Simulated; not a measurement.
NbAlB in space group Cmcm (No. 63; Al on 4c, B on 4c, Nb on 4c) at seven volumes, PBEsol (plane waves, PAW), shape and atoms relaxed at each. One row is withheld.

```json
[
 {"V (Å³/atom)": "11.369", "P (GPa)": "21.82"},
 {"V (Å³/atom)": "11.744", "P (GPa)": "13.34"},
 {"V (Å³/atom)": "12.118", "P (GPa)": "6.12"},
 {"V (Å³/atom)": "12.493", "P (GPa)": "0.00"},
 {"V (Å³/atom)": "12.868", "P (GPa)": "-5.16"},
 {"V (Å³/atom)": "13.243", "P (GPa)": "-9.51"},
 {"V (Å³/atom)": "13.618", "P (GPa)": "?"}
]
```

**Question.** Fit the shown pressures and predict the withheld one.

**Answer.** Third-order Birch–Murnaghan: P = (3/2)B₀(x^(7/2) − x^(5/2))[1 + (3/4)(B′ − 4)(x − 1)] with x = (V₀/V)^(2/3). Least squares on the six rows gives V₀ = 12.494 Å³/atom, B₀ = 186.7 GPa, B′ = 4.53. At V = 13.618, x = 0.9442 and P = -13.24 GPa. The run itself gave -13.11 GPa.

The start of the workflow was typed in or built on a structure type; neither database checked (COD, Materials Project) lists it. Its standing as an ambient phase is unchecked. Symmetry was held in the PBEsol relaxation; its stability against distortions is not shown here. No spin polarisation was allowed.

Potentials: the earlier of the program's two PAW sets. The files were generated under PBE; for other functionals the program regenerates the frozen cores, and for LDA and PBEsol the local potential too.
